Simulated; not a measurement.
## Is this CaLa3P stable against decomposition?

Theory: DFT PBE, scalar-relativistic, plane waves, PAW. Settings: cutoff 420 eV, Γ-centred meshes spaced at most about 0.3 Å⁻¹, and about 0.25 Å⁻¹ or finer for metals (2π included), Gaussian smearing. No spin polarisation.

Energies over the elements count from the elements' standard structures at the same level, with no fitted energy shifts. The references include black phosphorus.

All energies are static (0 K, no zero-point motion). The reference form of P is held partly by dispersion forces, which this level lacks.

The competitors are the elements and 7 reference phases of this chemical system (from databases or known types: Ca5P8, CaP, CaP3, LaP, LaP2, LaP5, LaP7), relaxed at the same level; other known phases may be missing.

The candidate was reached from: random cell.

```cif
data_structure
_symmetry_space_group_name_H-M 'Pm-3m'
_symmetry_Int_Tables_number 221
_cell_length_a 5.7593
_cell_length_b 5.7593
_cell_length_c 5.7593
_cell_angle_alpha 90.000
_cell_angle_beta 90.000
_cell_angle_gamma 90.000
_cell_volume 191.03
loop_
_atom_site_label
_atom_site_type_symbol
_atom_site_symmetry_multiplicity
_atom_site_Wyckoff_symbol
_atom_site_fract_x
_atom_site_fract_y
_atom_site_fract_z
_atom_site_occupancy
Ca1 Ca 1 a 0.00000 0.00000 0.00000 1
La1 La 3 c 0.00000 0.50000 0.50000 1
P1 P 1 b 0.50000 0.50000 0.50000 1
```

Problem. Into what would it decompose?

Solution. Its formation energy is -0.513 eV/atom. The lowest competing mixture at this composition is this:

```tsv
phase	space group	source	share of atoms	ΔE_f (eV/atom)
Ca	-	element	0.2000	0.000
La	-	element	0.4000	0.000
LaP	Fm-3m (No. 225)	Materials Project	0.4000	-1.595
```

The mixture lies at -0.638 eV/atom, and the candidate lies 125 meV/atom above it. The candidate matches no cell in the subsets of the Crystallography Open Database and the Materials Project at hand. It is metastable at best. Whether it is a true minimum wasn't tested by phonons. It has the antiperovskite type.
